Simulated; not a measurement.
GaAs (wurtzite, P6_3mc) at seven volumes, r²SCAN (plane waves, PAW), shape and atoms relaxed at each. One row is withheld.

```csv
V (Å³/atom),P (GPa),gap on the k-mesh (eV)
20.698,8.43,1.35
21.380,5.14,1.26
22.063,2.35,1.17
22.745,0.00,0.97
23.427,-1.99,0.73
24.110,-3.68,0.51
24.792,?,?
```

Task: Fit the shown pressures and predict the withheld one.

Result: P = (3/2)B₀(x^(7/2) − x^(5/2))[1 + (3/4)(B′ − 4)(x − 1)] with x = (V₀/V)^(2/3). Least squares on the six rows gives V₀ = 22.745 Å³/atom, B₀ = 72.1 GPa, B′ = 4.55. At V = 24.792, x = 0.9442 and P = -5.11 GPa. The run itself gave -5.09 GPa.

Task: Do the same for the gap.

Result: A parabola in y = ln(V/V₀) gives E_g = 0.97 + (-6.5)y + (-27)y² eV; at y = 0.0862 that is 0.21 eV. The run gave 0.30 eV, so one smooth curve does not hold; the edges may move to other bands or points.

The workflow started from a Materials Project entry (that database holds measured and hypothetical structures alike); the Crystallography Open Database copy checked does not list it. It is not the phase usual at ambient conditions (space group No. 216). The cell was relaxed with r²SCAN under the symmetry of its start; its stability against distortions is not shown here. Scalar-relativistic: spin–orbit coupling is off unless named, which matters more the heavier the elements.

Potentials: the later of the program's two PAW sets.
